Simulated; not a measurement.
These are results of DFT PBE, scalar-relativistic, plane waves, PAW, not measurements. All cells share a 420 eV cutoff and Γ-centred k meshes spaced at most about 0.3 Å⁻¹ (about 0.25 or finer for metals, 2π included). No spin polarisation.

Energies over the elements count from the elements' standard structures at the same level, with no fitted energy shifts.

All energies are static (0 K, no zero-point motion).

The competitors are the elements and 1 reference phase of this chemical system (from databases or known types: K3Rb), relaxed at the same level; other known phases may be missing.

Q: Find a sheet containing K and Rb that lies within 0.1 eV/atom of the hull of database phases or under it, and is metallic.

A: K2Rb3, layer group p-3m1 (No. 72), at 0.049 eV/atom against the elements, with no gap on its mesh.

```
CELL_PARAMETERS angstrom
4.91282 0.00000 0.00000
-2.45641 4.25462 0.00000
0.00000 0.00000 53.45622
ATOMIC_POSITIONS crystal
K 0.66667 0.33333 0.31739
K 0.33333 0.66667 0.16899
Rb 0.33333 0.66667 0.39104
Rb 0.00000 0.00000 0.24319
Rb 0.66667 0.33333 0.09534
```

The lowest competing mixture:

| phase | space group | source | share of atoms | ΔE_f (eV/atom) |
| --- | --- | --- | --- | --- |
| K | - | element | 0.4000 | -0.0013 |
| Rb | - | element | 0.6000 | -0.0019 |

The lowest database cells of K (-0.0013) and Rb (-0.0019) lie slightly below the reference, hence the non-zero entries.

The candidate lies 51 meV/atom above it (50 meV/atom from unrounded values). The rivals are bulk phases, so the margin includes the cost of making a free sheet. Whether it is a true minimum wasn't tested by phonons. The answer needn't be unique; the calculation gave this one.
